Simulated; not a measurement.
Input:

Input:
```yaml
crystal:
  lattice:
    - [4.165139016, 0.0, 0.0]
    - [0.0, 4.165139016, 0.0]
    - [0.0, 0.0, 4.165139016]
  atoms:
    - { symbol: Ba, position: [0.0, 0.0, 0.0] }
    - { symbol: Hg, position: [0.5, 0.5, 0.5] }
kpoints:
  mp_grid: { grid: [10, 10, 10] }
  band_path:
    path:
      - [[0.0, 0.0, 0.0], [0.0, 0.5, 0.0], [0.5, 0.5, 0.0], [0.0, 0.0, 0.0], [0.5, 0.5, 0.5], [0.0, 0.5, 0.0]]  # Γ-X-M-Γ-R-X
      - [[0.5, 0.5, 0.5], [0.5, 0.5, 0.0]]  # R-M
    npoints: 18
hamiltonian:
  xc: r2scan
  pseudopotentials: { kind: paw }
scf:
  n_extra_bands: 8
  convergence: { dr2_threshold: 0.0000000001 }
  occupations: { method: gaussian, width: 0.1 }
checkpoint: { write: metal.run }
output:
  forces: true
  stress: true
  eigenvalues: true
  cutoff_correction: 700 eV
  dos:
    e_range: [-15.0, 12.0]
    de: 0.05
    nscf_kmesh: { grid: [15, 15, 15] }
    projected: { site_lists: { cell: [Ba, Hg] } }
```

Output (shortened):

```
Pseudopotential: Ba, paw, valence charge 10
Pseudopotential: Hg, paw, valence charge 20
Functional definition: r2SCAN
Crystal: 2 atoms, lattice volume = 72.258 Å³
Basis set: ecut = 500 eV, 1839 PW (Γ), exchange–correlation on 128×128×128 points (64 copies of the dense FFT grid, shifted against one another)
Bands: 23, of which v1, the nominal top of the filled ones, is band 15 counted from 1 (14 counted from 0)
Symmetry: 48 space group operations
Space group: Pm-3m (ITA 221), of the structure as read, at distance tolerance 4.2e-5 Å
k-points: 56 of 1000
SCF iter   1: F=—  HF=-19793.426206 eV  |F-HF|=—  |Δ(HF+E_count)|=         —  Δρ=6.37e-3  dr2=6.40e-2  dr2_τ=3.55e-3  ethr=1.77e-3  ⟨swp⟩=8.2  Hψ=7670  notcnv=0  defer=28
preconditioner: auto → Kerker (q_TF=auto, 2.356 Å⁻¹)
SCF iter   2: F=—  HF=-19793.478128 eV  |F-HF|=—  |Δ(HF+E_count)|=   5.19e-2  Δρ=3.43e-3  dr2=2.42e-2  dr2_τ=6.70e-4  ethr=2.13e-4  ⟨swp⟩=3.0  Hψ=2766  notcnv=0  defer=172
SCF iter   3: F=—  HF=-19793.472584 eV  |F-HF|=—  |Δ(HF+E_count)|=   5.54e-3  Δρ=1.26e-3  dr2=3.58e-3  dr2_τ=7.91e-5  ethr=8.05e-5  ⟨swp⟩=2.7  Hψ=1910  notcnv=0  defer=172
SCF iter   4: F=—  HF=-19793.472118 eV  |F-HF|=—  |Δ(HF+E_count)|=   4.66e-4  Δρ=4.04e-4  dr2=1.85e-4  dr2_τ=3.15e-6  ethr=1.19e-5  ⟨swp⟩=2.0  Hψ=1766  notcnv=0  defer=172
SCF iter   5: F=—  HF=-19793.472186 eV  |F-HF|=—  |Δ(HF+E_count)|=   6.81e-5  Δρ=1.28e-4  dr2=9.97e-6  dr2_τ=9.72e-7  ethr=6.16e-7  ⟨swp⟩=2.1  Hψ=1712  notcnv=0  defer=172
SCF iter   6: F=—  HF=-19793.472205 eV  |F-HF|=—  |Δ(HF+E_count)|=   1.84e-5  Δρ=2.85e-5  dr2=7.20e-7  dr2_τ=1.18e-7  ethr=3.32e-8  ⟨swp⟩=2.0  Hψ=1948  notcnv=0  defer=172
SCF iter   7: F=—  HF=-19793.472205 eV  |F-HF|=—  |Δ(HF+E_count)|=   3.24e-7  Δρ=1.05e-5  dr2=1.00e-7  dr2_τ=3.90e-9  ethr=2.40e-9  ⟨swp⟩=2.0  Hψ=1618  notcnv=0  defer=172
SCF iter   8: F=—  HF=-19793.472205 eV  |F-HF|=—  |Δ(HF+E_count)|=   1.60e-7  Δρ=2.69e-6  dr2=5.65e-9  dr2_τ=6.35e-10  ethr=3.35e-10  ⟨swp⟩=2.0  Hψ=1726  notcnv=0  defer=172
SCF iter  10: F=-19793.472205 eV  HF=-19793.472205 eV  |F-HF|=3.64e-12  |Δ(HF+E_count)|=  4.22e-10  Δρ=9.00e-8  dr2=7.02e-12  dr2_τ=1.64e-13  ethr=1.00e-12  ⟨swp⟩=12.3  Hψ=7917  notcnv=0
SCF 1 converged in 10 iterations: F = -19793.472205 eV  dr2 = 7.02e-12
NSCF: frozen V_eff on 110 k-points
NSCF: frozen V_eff on 120 k-points
SCF converged after 10 iterations
Free energy (F): -19793.472205 eV
Harris-Foulkes:  -19793.472205 eV  (|F-HF|=3.64e-12)
Internal energy: -19793.464131 eV  (E = F + TS)
E sigma→0 (E₀):  -19793.468168 eV
Entropy (-TS):   -0.008074 eV (-4.037 meV/atom)
Estimated correction to a cutoff of 700 eV: -0.002412 eV
Fermi energy:    10.299978 eV
--- Per-component energies (eV) ---
  E_band       = -549.560834
  E_kinetic    = 772.710912
  E_local      = -3654.574636  (includes V_loc(G=0)·N_el)
  E_nonlocal   = 127.927773
  E_hartree    = 1555.338276
  E_xc         = -365.543913
  E_vxc        = -438.506368  (∫ρ·V_xc dr)
  E_paw        = -15222.492858  (= ΣΔE_a)
  E_vpaw       = -495.721480  (= ΣTr[D̂ρ^β])
  E_aug_tail   = 0.000375  (compensation charges beyond the density's cutoff)
  E_vtau       = 27.925962  (kinetic-family band-sum trace: ∫τ·v_τ [+ j·A + Jᵃ·Aᵃ] dr)
  E_ewald      = -3006.751549
  E_core_change = -0.078512  (= ΣΔE_core)
  E_smearing   = -0.008074  (= −TS)
  E_closure    = 0.000000  (closes the sum)
  Σ components = -19793.472205   (vs F -19793.472205, Δ=0.00e0)
  [band-id]    e_kinetic+e_local+e_nonlocal+2·e_hartree+e_vxc+e_vpaw+e_augmentation_tail+e_vtau = -549.560910   (vs E_band -549.560834, Δ=-7.61e-5)
--- Forces (eV/Å), atoms counted from 1 ---
  atom   1  Ba     0.00000000     0.00000000     0.00000000
  atom   2  Hg     0.00000000     0.00000000     0.00000000
  max |Σ_I F_I| component: 0.0 eV/Å
--- Stress (GPa, compression-positive) ---
        0.000412       0.000000       0.000000
        0.000000       0.000412       0.000000
        0.000000       0.000000       0.000412
  P = ⅓ Tr σ = 0.0004 GPa (0.004 kbar)
--- Band table (eV; the first three rows and the last of 56) ---
  k-point 0: bands = ["-107.4028", "-55.1993", "-55.1993", "-55.1993", "-19.1757", "-3.7995", "-3.7995", "-3.7995", "2.6388", "2.6388", "2.8774", "2.8774", "2.8774", "3.8470", "11.3378", "11.3378", "14.1167", "14.1167", "14.1167", "15.3963", "15.3963", "15.3963", "16.9274"]
  k-point 1: bands = ["-107.4028", "-55.1994", "-55.1993", "-55.1993", "-19.1723", "-3.8575", "-3.7963", "-3.7963", "2.6433", "2.6667", "2.8769", "2.8769", "2.8791", "3.9722", "11.2885", "11.3525", "13.6953", "13.7046", "13.7046", "15.3894", "15.7939", "15.7939", "17.1052"]
  k-point 2: bands = ["-107.4028", "-55.1995", "-55.1993", "-55.1993", "-19.1632", "-4.0040", "-3.7879", "-3.7879", "2.6551", "2.7389", "2.8759", "2.8759", "2.8837", "4.3256", "10.7949", "11.3928", "13.0513", "13.0513", "13.5141", "15.3715", "16.4052", "16.4052", "16.7970"]
  k-point 55: bands = ["-107.4028", "-55.1997", "-55.1997", "-55.1997", "-19.0728", "-4.1750", "-4.1750", "-4.1750", "2.8578", "2.8578", "2.8578", "3.0824", "3.0824", "7.0700", "9.0357", "9.0357", "9.0357", "16.3330", "16.3330", "16.3330", "16.7816", "16.7816", "18.1227"]
```

Cost: very roughly 50 core-seconds on shared cores.

The first step of the workflow began from a Materials Project structure, measured or hypothetical; the Crystallography Open Database copy checked does not list it. The cell is BaHg in the ordered CsCl (B2) structure. Whether it is the stable phase at ambient conditions was not checked. Symmetry was held in the r²SCAN relaxation; its stability against distortions is not shown here. Spin–orbit coupling is left out wherever it is not named.

Potentials: the later of the program's two PAW sets.

The program is a plane-wave DFT code.
